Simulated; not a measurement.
This cell of hypothetical Ru (simple cubic) is off equilibrium:

```
CELL_PARAMETERS angstrom
      2.49867     0.00000     0.00000
      0.00000     2.49867     0.00000
      0.00000     0.00000     2.49867
ATOMIC_POSITIONS crystal
  Ru 0.00000 0.00000 0.00000
```

Calculation: PBE (plane waves to 420 eV, PAW, scalar-relativistic). k mesh 18×18×18 (Γ-centred), Fermi-Dirac smearing 0.05 eV. The energy includes the smearing's −TS. Stress and pressure are positive under compression. Ru is run without spin polarisation. Ru was placed on the given prototype; in this space group it isn't among the measured cells at hand, so it is a hypothetical phase, unless it forms under other conditions; the measured ambient cells at hand have space group No. 194. Ru was relaxed with its symmetry unable to fall.

Task: What is the stress tensor (GPa)?

Result: 
```
    3.5      0.0      0.0
    0.0      3.5      0.0
    0.0      0.0      3.5
```
The pressure, a third of the trace, is 3.5 GPa.

Task: It is the relaxed cell scaled evenly to V/V₀ = 0.985, atoms relaxed where free. What is its energy relative to the relaxed cell?

Result: 3 meV/atom.

(A scan under strain: stresses follow from slopes of the energy per volume, elastic moduli from its curvatures.)
